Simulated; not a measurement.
ZrH2 in space group I4/mmm (No. 139; H on 4d, Zr on 2a) at seven volumes, DFT-r²SCAN with PAW potentials, shape and atoms relaxed at each. One row is withheld.

```tsv
V (Å³/atom)	P (GPa)
8.333	15.36
8.608	?
8.882	4.43
9.157	0.00
9.432	-3.83
9.706	-7.15
9.981	-10.03
```

Problem. Fit the shown pressures and predict the withheld one.

Solution. Third-order Birch–Murnaghan: P = (3/2)B₀(x^(7/2) − x^(5/2))[1 + (3/4)(B′ − 4)(x − 1)] with x = (V₀/V)^(2/3). Least squares on the six rows gives V₀ = 9.157 Å³/atom, B₀ = 136.8 GPa, B′ = 3.71. At V = 8.608, x = 1.0421 and P = 9.48 GPa. The run itself gave 9.53 GPa.

The workflow started from an entry of the Crystallography Open Database (COD). Whether it is the stable phase at ambient conditions was not checked. The cell was relaxed with r²SCAN under the symmetry of its start; whether a distortion lowers the energy is not shown. The run is not spin-polarised.

Potentials: the later of the program's two PAW sets.
